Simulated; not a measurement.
One crystal and one scan (scan of one atom of the cell) at two levels, PBE-D3(BJ) (plane waves to 420 eV, PAW, scalar-relativistic) and PBEsol-D3(BJ) (plane waves to 420 eV, PAW, scalar-relativistic), each from its own relaxed cell and on its own mesh. The cell shown is that of PBE-D3(BJ).

PbI$_{2}$ (CdI2 type)

```xyz
3
Lattice="4.5593 0.0000 0.0000 -2.2796 3.9485 0.0000 0.0000 0.0000 6.9727" Properties=species:S:1:pos:R:3 pbc="T T T"
Pb     0.0000     0.0000     0.0000
I      0.0000     2.6323     1.8890
I      2.2796     1.3162     5.0836
```

In each cell atom 3 (I, nearest neighbour Pb at 3.240 Å; its periodic images, 4.6 Å or more away, move with it) moves by s·(0.000, 0.000, 1.000) (along Cartesian z), the rest being held.

E stands for the smeared free energy. PbI2 was relaxed with its symmetry unable to fall. Spin-orbit coupling is left out, though I and Pb are heavy. The PAW data are the program's earlier set. Both scans cover s from -0.320 to 0.320 Å.

ΔE (meV/cell), each from the undisplaced structure of its own level:

| s (Å) | PBE-D3(BJ) | PBEsol-D3(BJ) |
|---|---|---|
| -0.320 | 157.5 | 181.8 |
| -0.256 | 103.2 | 119.0 |
| -0.192 | 59.3 | 68.4 |
| -0.128 | 26.9 | 31.0 |
| -0.064 | 6.9 | 7.9 |
| 0.000 | 0.0 | 0.0 |
| 0.064 | 7.0 | 8.1 |
| 0.128 | 28.6 | 32.8 |
| 0.192 | 65.2 | withheld |
| 0.256 | 117.3 | 134.8 |
| 0.320 | 185.1 | 212.8 |

Estimate the PBEsol-D3(BJ) value at 0.192 from the PBE-D3(BJ) value there and the ratio of the two levels in the two nearest given rows on that side of the minimum.

At 0.128 and 0.256 the ratio PBEsol-D3(BJ)/PBE-D3(BJ) averages 1.148, which gives 1.148 × 65.2 = 74.8 meV/cell. The calculation gives 74.9 meV/cell, +14.9 % against PBE-D3(BJ).

(A displaced cell: forces are minus the slopes of the energy, force constants its curvatures, and phonons follow from these.)
